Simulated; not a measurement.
With plane-wave PAW PBE, Nb2CS2 in the trigonal phase (P-3m1; Nb on 2d, S on 2d, C on 1a) relaxes to a = 3.282 Å, c = 9.509 Å. S has 3 nearest neighbours from 2.51 Å (trigonal pyramidal); C has 6 nearest neighbours from 2.24 Å (octahedral). Its formation energy from the elements is -0.91 eV/atom, with no fitted shifts.

Electronic character: metallic (no gap).

The workflow started from an entry of the Crystallography Open Database (COD), which files this formula under 2 space groups. Whether it is the stable phase at ambient conditions was not checked. The PBE relaxation kept the symmetry of its start; its stability against distortions is not shown here. No spin polarisation was allowed. A crystal of weakly bound layers computed without a dispersion correction: the cell and the soft elastic constants depend strongly on that. The references are the lowest solids computed at this level, not always the standard phases. Spin–orbit coupling is left out wherever it is not named.

Potentials: the later of the program's two PAW sets.
